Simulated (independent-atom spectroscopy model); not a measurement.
# Pr₂Zn₅Sn: ion backscattering

Material: Pr₂Zn₅Sn, density 7.182 g/cm³ (from a cell in the Crystallography Open Database). Calculated for a thin film: kinematic factor at the mean atomic weight, Rutherford cross section in the laboratory frame with L'Ecuyer screening, area = atoms × cross section. Energy loss, isotope splitting and nuclear resonances are left out, resolution is ideal, and atoms about as light as the ion give no peak.

Conditions: 2 MeV ⁴He ions, scattering angle 165°.

| energy (keV) | assignment | relative intensity | kinematic factor | cross section (b/sr) |
| --- | --- | --- | --- | --- |
| 1572 | Zn | 64.7 | 0.7858 | 1.19 |
| 1752 | Sn | 36.0 | 0.8758 | 3.31 |
| 1789 | Pr | 100.0 | 0.8943 | 4.61 |
